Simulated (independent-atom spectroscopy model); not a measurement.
Cs₂NaLaCl₆: X-ray fluorescence

Material: Cs₂NaLaCl₆, density 3.062 g/cm³ (from a DFT-relaxed cell). Calculated with the Sherman equation for a thick sample under monochromatic light: primary fluorescence only, ideal detector. Only a fixed set of main lines is modelled (Kα, Kβ; from Sc Lℓ, Lη, Lα, Lβ1-4,6,15, Lγ1-3; from Gd Mα and Mβ, which are rough), and Siegbahn partners within 80 eV are merged at their weighted mean. Lines under 1 keV or 0.3 % are left out.

Conditions: 30 keV photons, incidence 60°, take-off 40° from the surface.

```tsv
energy (keV)	assignment	relative intensity	depth (μm)
2.622	Cl Kα1,2	28.2	2.4
2.816	Cl Kβ1,3	2.7	2.9
3.795	Cs Lℓ	2.8	3.6
4.121	La Lℓ	2.3	4.4
4.142	Cs Lη	1.6	4.5
4.285	Cs Lα1,2	100.0	4.9
4.529	La Lη	1.3	5.6
4.620	Cs Lβ1	73.8	5.9
4.649	La Lα1,2	82.1	6.0
4.690	Cs Lβ3,4	64.8	6.1
4.781	Cs Lβ6	1.1	6.4
4.935	Cs Lβ2,15	21.8	7.0
5.042	La Lβ1	37.7	4.5
5.062	La Lβ4	11.7	4.6
5.143	La Lβ3	18.7	4.8
5.212	La Lβ6	0.60	4.9
5.281	Cs Lγ1	9.9	5.1
5.384	La Lβ2,15	9.8	4.4
5.549	Cs Lγ2,3	9.5	4.0
5.792	La Lγ1	5.8	4.1
6.069	La Lγ2,3	6.5	4.3
```

The depth is the 1/e sampling depth of each line in this geometry.

Problem. How do the shares of the listed intensity compare with the atomic fractions?

Solution. Cs: 57.9 % of the intensity, 20.0 % of the atoms; La: 35.8 % of the intensity, 10.0 % of the atoms; Cl: 6.3 % of the intensity, 60.0 % of the atoms. Excitation, fluorescence yield and absorption in the matrix differ from line to line. No peak is listed for Na (not excited, outside the range or under the cut).
